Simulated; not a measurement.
Consider the following.

MgAl3N3O:
```xyz
8
Lattice="5.0449 0.0000 0.0000 0.0000 3.1542 0.0000 -0.0114 0.0000 5.4960" Properties=species:S:1:pos:R:3 pbc="T T T"
Mg     2.4673     0.0000     1.8366
Al     0.0728     1.5771     0.8476
O      4.5631     0.0000     1.8374
N      1.8691     1.5771     0.8306
Al     2.4455     1.5771     4.5927
Al     0.0292     0.0000     3.7256
N      4.3916     1.5771     4.5669
N      1.8740     0.0000     3.7465
```

This is the PBEsol-relaxed structure. Tensor components refer to the Cartesian frame of this cell.

### Question
All from the unnamed program at the PBEsol level (PAW), unless another level is named. Estimate the electronic dielectric constant ε∞ (DFPT).

### Answer
4.53 (xx), 4.29 (yy), 4.24 (zz).

### Question
Give the Born charges (a third of the trace).

### Answer
Mg +1.79, Al +2.46 to +2.70, O -2.28, N -2.48 to -2.35 e.

### Question
What about the static dielectric constant ε0 (ions relaxed, cell fixed)?

### Answer
8.97 (xx), 8.93 (yy), 8.70 (zz).

Space group Pm. The start of the workflow was typed in or built on a structure type; neither database checked (COD, Materials Project) lists it. Its standing as an ambient phase is unchecked. The cell was relaxed with PBEsol under the symmetry of its start; its stability against distortions is not shown here.

Potentials: the earlier of the program's two PAW sets. The files were generated under PBE; for other functionals the program regenerates the frozen cores, and for LDA and PBEsol the local potential too.
